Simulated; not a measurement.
MnSO4:
```cif
data_Mn4O16S4
_chemical_formula_sum 'Mn4 S4 O16'
_space_group_name_H-M_alt 'Cmcm'
_space_group_IT_number 63
_space_group_name_Hall '-C 2c 2'
_cell_length_a 5.28555
_cell_length_b 8.05954
_cell_length_c 6.79578
_cell_angle_alpha 90.000
_cell_angle_beta 90.000
_cell_angle_gamma 90.000
loop_
_atom_site_label
_atom_site_type_symbol
_atom_site_symmetry_multiplicity
_atom_site_Wyckoff_symbol
_atom_site_fract_x
_atom_site_fract_y
_atom_site_fract_z
_atom_site_occupancy
Mn1 Mn 4 a 0.00000 0.00000 0.00000 1
S1 S 4 c 0.00000 0.64708 0.25000 1
O1 O 8 g 0.26967 0.03830 0.25000 1
O2 O 8 f 0.00000 0.74682 0.07029 1
```
(The calculation used a cell of 12 atoms; values per cell refer to that cell.)
The run is spin-polarised, with ferromagnetic order.

Relaxed at zero pressure with DFT-r²SCAN with PAW potentials.

Question: The volume is raised by 9 % and shape and atoms relax at that volume. What pressure results, and how do the axes share the change?

Answer: -4.5 GPa; a 1.0 %, b 3.3 %, c 4.5 %; the energy rises by 17 meV/atom.

Question: The gap sampled on the k-mesh is 2.69 eV before. And after?

Answer: 2.93 eV.

Question: Give the new structure.

Answer: 
Space group Cmcm (No. 63); a = 5.337 Å, b = 8.322 Å, c = 7.104 Å, α = β = γ = 90.00°

```json
[
 {"atom": "Mn", "site": "4a", "symmetry": "2/m..", "x": "0.0000", "y": "0.0000", "z": "0.0000"},
 {"atom": "S", "site": "4c", "symmetry": "m2m", "x": "0.0000", "y": "0.6594", "z": "0.2500"},
 {"atom": "O", "site": "8g", "symmetry": "..m", "x": "0.2710", "y": "0.0546", "z": "0.2500"},
 {"atom": "O", "site": "8f", "symmetry": "m..", "x": "0.0000", "y": "0.2416", "z": "0.5787"}
]
```

The phase is kept; no other phase was compared at this pressure.

The first step of the workflow began from a Materials Project structure, measured or hypothetical; the Crystallography Open Database files this formula in space group No. 63, but the cells were not matched. Whether it is the stable phase at ambient conditions was not checked. The cell was relaxed with r²SCAN under the symmetry of its start; whether a distortion lowers the energy is not shown. Spin order of the final state: ferromagnetic, which is not the ground state. Before the volume change, an antiferromagnetic order came out lower in energy, with a wider gap of 3.71 eV on the k-mesh, so the gaps given here hold for the ferromagnetic order only. No Hubbard U is applied.

Potentials: the later of the program's two PAW sets.
